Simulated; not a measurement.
## Is this Sn2As stable against decomposition?

Method: DFT PBE, scalar-relativistic, plane waves, PAW. All cells share a 420 eV cutoff and Γ-centred k meshes spaced at most about 0.3 Å⁻¹ (about 0.25 or finer for metals, 2π included). No spin polarisation.

Energies over the elements count from the elements' standard structures at the same level, with no fitted energy shifts. The references include grey tin.

These are static total energies at zero pressure. In Sn4As3 R-3m an odd number of electrons in the primitive cell allows no gap without spin; a larger cell or a magnetic state could open one. The reference form of As is held partly by dispersion forces, which this level lacks.

The competitors are the elements and 4 reference phases of this chemical system (from databases or known types: Sn3As, Sn3As4, Sn4As3, SnAs), relaxed at the same level; other known phases may be missing.

The candidate was reached from: FeSn2 type (I4/mcm).

```cif
data_structure
_symmetry_space_group_name_H-M 'I4/mcm'
_symmetry_Int_Tables_number 140
_cell_length_a 7.1195
_cell_length_b 7.1195
_cell_length_c 6.1773
_cell_angle_alpha 90.000
_cell_angle_beta 90.000
_cell_angle_gamma 90.000
_cell_volume 313.12
loop_
_atom_site_label
_atom_site_type_symbol
_atom_site_symmetry_multiplicity
_atom_site_Wyckoff_symbol
_atom_site_fract_x
_atom_site_fract_y
_atom_site_fract_z
_atom_site_occupancy
Sn1 Sn 8 h 0.65663 0.15663 0.00000 1
As1 As 4 a 0.00000 0.00000 0.25000 1
```

Question: Into what would it decompose?

Answer: Its formation energy is 0.143 eV/atom. The lowest competing mixture at this composition is this:

```tsv
phase	space group	source	share of atoms	ΔE_f (eV/atom)
Sn	-	element	0.2222	0.000
Sn4As3	R-3m (No. 166)	COD	0.7778	-0.074
```

The mixture lies at -0.058 eV/atom, and the candidate lies 0.20 eV/atom above it. The candidate matches no cell in the subsets of the Crystallography Open Database and the Materials Project at hand. The margin is far too high for a likely synthesis.
